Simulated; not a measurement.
Unnamed-code input:

Unnamed-code input:
```yaml
crystal:
  lattice:
    - [-1.651200846, 1.651200846, 1.651200846]
    - [1.651200846, -1.651200846, 1.651200846]
    - [1.651200846, 1.651200846, -1.651200846]
  atoms:
    - { symbol: Nb, position: [0.0, 0.0, 0.0] }
kpoints:
  mp_grid: { grid: [17, 17, 17] }
  band_path:
    path:
      - [[0.0, 0.0, 0.0], [0.5, -0.5, 0.5], [0.0, 0.0, 0.5], [0.0, 0.0, 0.0], [0.25, 0.25, 0.25], [0.5, -0.5, 0.5]]  # Γ-H-N-Γ-P-H
      - [[0.25, 0.25, 0.25], [0.0, 0.0, 0.5]]  # P-N
    npoints: 18
hamiltonian:
  xc: r2scan
  pseudopotentials: { paw: { folder: ./paw }, kind: paw }
scf:
  n_extra_bands: 8
  convergence: { dr2_threshold: 0.0000000001 }
  occupations: { method: gaussian, width: 0.1 }
checkpoint: { write: metal.run }
output:
  forces: true
  stress: true
  eigenvalues: true
  cutoff_correction: 700 eV
  dos:
    e_range: [-15.0, 12.0]
    de: 0.05
    nscf_kmesh: { grid: [26, 26, 26] }
    projected: { site_lists: { cell: [Nb] } }
```

Output (shortened):

```
Pseudopotentials: kind: paw
Pseudopotential: Nb, paw, valence charge 13
Functional definition: r2SCAN
Crystal: 1 atoms, lattice volume = 18.008 Å³
Basis set: ecut = 500 eV, 459 PW (Γ), exchange–correlation on 96×96×96 points (64 copies of the dense FFT grid, shifted against one another)
Bands: 15, of which v1, the nominal top of the filled ones, is band 7 counted from 1 (6 counted from 0)
Symmetry: 48 space group operations
Space group: Im-3m (ITA 229), of the structure as read, at distance tolerance 2.6e-5 Å
k-points: 165 of 4913
PAW frozen core: Nb, regenerated for the run's functional
Initial density: superposition of atomic densities (chi_scale 0.1, normalization cell)
Initial wavefunctions: pseudopotential atomic-orbital guess
Eigensolver: davidson
Functional: x = r2scan, c = r2scan; τ floored in thin density (d = 2e-4 eV/Å³)
SCF iter   1: F=—  HF=-4563.998160 eV  |F-HF|=—  |Δ(HF+E_count)|=         —  Δρ=7.67e-2  dr2=1.24e0  dr2_τ=1.81e-2  ethr=3.10e-3  ⟨swp⟩=5.4  Hψ=13252  notcnv=0  defer=6
all-band conjugate gradients solve this SCF's bands
preconditioner: auto → none
SCF iter   2: F=—  HF=-4563.638738 eV  |F-HF|=—  |Δ(HF+E_count)|=   3.59e-1  Δρ=2.51e-2  dr2=6.02e-2  dr2_τ=3.79e-2  ethr=3.10e-3  ⟨swp⟩=2.4  Hψ=5730  notcnv=0  defer=413
SCF iter   3: F=—  HF=-4563.655028 eV  |F-HF|=—  |Δ(HF+E_count)|=   1.63e-2  Δρ=1.01e-2  dr2=6.93e-3  dr2_τ=8.23e-4  ethr=4.63e-4  ⟨swp⟩=3.0  Hψ=3759  notcnv=0  defer=413
SCF iter   4: F=—  HF=-4563.659022 eV  |F-HF|=—  |Δ(HF+E_count)|=   3.99e-3  Δρ=7.24e-4  dr2=3.40e-5  dr2_τ=6.32e-6  ethr=5.33e-5  ⟨swp⟩=2.0  Hψ=3126  notcnv=0  defer=413
SCF iter   5: F=—  HF=-4563.659067 eV  |F-HF|=—  |Δ(HF+E_count)|=   4.55e-5  Δρ=1.01e-4  dr2=1.09e-6  dr2_τ=2.69e-7  ethr=2.62e-7  ⟨swp⟩=2.5  Hψ=3051  notcnv=0  defer=413
SCF iter   6: F=—  HF=-4563.659067 eV  |F-HF|=—  |Δ(HF+E_count)|=   3.58e-7  Δρ=1.27e-5  dr2=1.37e-8  dr2_τ=1.31e-9  ethr=8.38e-9  ⟨swp⟩=2.4  Hψ=3168  notcnv=0  defer=413
SCF iter   7: F=-4563.659067 eV  HF=-4563.659067 eV  |F-HF|=2.73e-12  |Δ(HF+E_count)|=   8.42e-9  Δρ=6.64e-7  dr2=5.10e-11  dr2_τ=1.62e-11  ethr=1.00e-12  ⟨swp⟩=8.0  Hψ=12666  notcnv=0
SCF 1 converged in 7 iterations: F = -4563.659067 eV  dr2 = 5.10e-11
NSCF: frozen V_eff on 110 k-points
NSCF: frozen V_eff on 511 k-points
SCF converged after 7 iterations
Free energy (F): -4563.659067 eV
Harris-Foulkes:  -4563.659067 eV  (|F-HF|=2.73e-12)
Internal energy: -4563.651958 eV  (E = F + TS)
E sigma→0 (E₀):  -4563.655513 eV
Entropy (-TS):   -0.007109 eV (-7.109 meV/atom)
Estimated correction to a cutoff of 700 eV: -0.003222 eV
Fermi energy:    17.743644 eV
--- Per-component energies (eV) ---
  E_band       = -78.078038
  E_kinetic    = 372.569247
  E_local      = -644.543387  (includes V_loc(G=0)·N_el)
  E_nonlocal   = 94.745031
  E_hartree    = 213.628757
  E_xc         = -159.468363
  E_vxc        = -222.247551  (∫ρ·V_xc dr)
  E_paw        = -3099.515117  (= ΣΔE_a)
  E_vpaw       = -119.949433  (= ΣTr[D̂ρ^β])
  E_aug_tail   = 0.000023  (compensation charges beyond the density's cutoff)
  E_vtau       = 14.090351  (kinetic-family band-sum trace: ∫τ·v_τ [+ j·A + Jᵃ·Aᵃ] dr)
  E_ewald      = -1340.875718
  E_core_change = -0.192430  (= ΣΔE_core)
  E_smearing   = -0.007109  (= −TS)
  E_closure    =  0.000000  (closes the sum)
  Σ components = -4563.659067   (vs F -4563.659067, Δ=0.00e0)
  [band-id]    e_kinetic+e_local+e_nonlocal+2·e_hartree+e_vxc+e_vpaw+e_augmentation_tail+e_vtau = -78.078205   (vs E_band -78.078038, Δ=-1.66e-4)
--- Forces (eV/Å), atoms counted from 1 ---
  atom   1  Nb     0.00000000     0.00000000     0.00000000
  max |Σ_I F_I| component: 0.0 eV/Å
--- Stress (GPa, compression-positive) ---
       -0.009021       0.000000       0.000000
        0.000000      -0.009021       0.000000
        0.000000       0.000000      -0.009021
  P = ⅓ Tr σ = -0.0090 GPa (-0.090 kbar)
  The stress holds the Pulay correction. Without it, at fixed plane waves, as pw.x and ABINIT print it: P = -0.0926 GPa
  The stress includes an estimate of the error left by incomplete SCF convergence (largest component 0.0007 GPa).
--- Band table (eV; the first three rows and the last of 165) ---
  k-point 0: bands = ["-38.3923", "-12.9269", "-12.9269", "-12.9269", "11.4894", "18.1968", "18.1968", "18.1968", "21.3184", "21.3184", "32.5124", "32.5124", "32.5124", "43.8547", "43.8547"]
  k-point 1: bands = ["-38.3834", "-12.9797", "-12.9427", "-12.9273", "11.6397", "18.1022", "18.1730", "18.3394", "21.1700", "21.3173", "32.6360", "32.7709", "32.8523", "42.6505", "43.4499"]
  k-point 2: bands = ["-38.3577", "-13.1296", "-12.9879", "-12.9286", "12.0681", "17.8433", "18.0721", "18.7609", "20.8658", "21.3231", "32.9309", "33.5189", "33.6835", "40.9170", "42.4703"]
  k-point 164: bands = ["-37.9375", "-13.9120", "-13.9021", "-13.9021", "13.9031", "13.9269", "23.3220", "23.3220", "23.5481", "27.0792", "27.6512", "27.6512", "37.8336", "38.9658", "39.0248"]
  band table: 15 of 15 bands, residual norms ≤ 1.0e-3 eV
```

Cost: around 16 core-seconds (rough) on shared cores.

The cell was relaxed with r²SCAN under the symmetry of its start. The run is not spin-polarised. Scalar-relativistic: spin–orbit coupling is off unless named, which matters more the heavier the elements.

Potentials: the earlier of the program's two PAW sets. The files were generated under PBE; for other functionals the program regenerates the frozen cores, and for LDA and PBEsol the local potential too.

The unnamed code is a plane-wave DFT program.
